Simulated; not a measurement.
With the unnamed program at the PBE+D3(BJ) level (PAW), N in the tetragonal phase (P4_2/mnm; N on 4f) relaxes to a = 4.089 Å, c = 5.339 Å.

The Kohn–Sham gap is 6.98 eV (indirect). The valence maximum lies at A and the conduction minimum at Γ.

An equation-of-state fit gives a bulk modulus of 2.7 GPa. The relaxed-ion elastic constants in GPa are C11 = 3.8, C12 = 2.2, C13 = 2.2, C33 = 4.7, C44 = 0.2, C66 = 1.1. The elastic constants imply a Debye temperature near 85.6 K.

The first step of the workflow began from a Materials Project structure, measured or hypothetical; the Crystallography Open Database copy checked does not list it. It is not the usual solid phase (space group No. 205). The PBE+D3(BJ) relaxation kept the symmetry of its start; its stability against distortions is not shown here. The substance is a gas or liquid at ambient conditions.

Potentials: the later of the program's two PAW sets.
